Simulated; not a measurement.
### Question
As2Pt in space group Pa-3 (No. 205; Pt on 4a, As on 8c) is relaxed with the unnamed program at the HSE06 level (PAW). What lattice parameters of the conventional cell result?

### Answer
a = 5.980 Å.

### Question
Give the free coordinates with the occupied sites.

### Answer
In one choice of origin and axes:

| atom | site | symmetry | x | y | z |
|---|---|---|---|---|---|
| Pt | 4a | .-3. | 0.0000 | 0.0000 | 0.0000 |
| As | 8c | .3. | 0.3838 | 0.3838 | 0.3838 |

### Question
Is it a metal or does it have a gap at this level?

### Answer
A gap of 0.69 eV, indirect.

The HSE06 relaxation kept the symmetry of its start. No spin polarisation was allowed. The hybrid was solved on a coarse mesh, the path and, where they were found, the r²SCAN edge points; its band edges are the extreme levels among these. Spin–orbit coupling is left out wherever it is not named.

Potentials: the later of the program's two PAW sets.
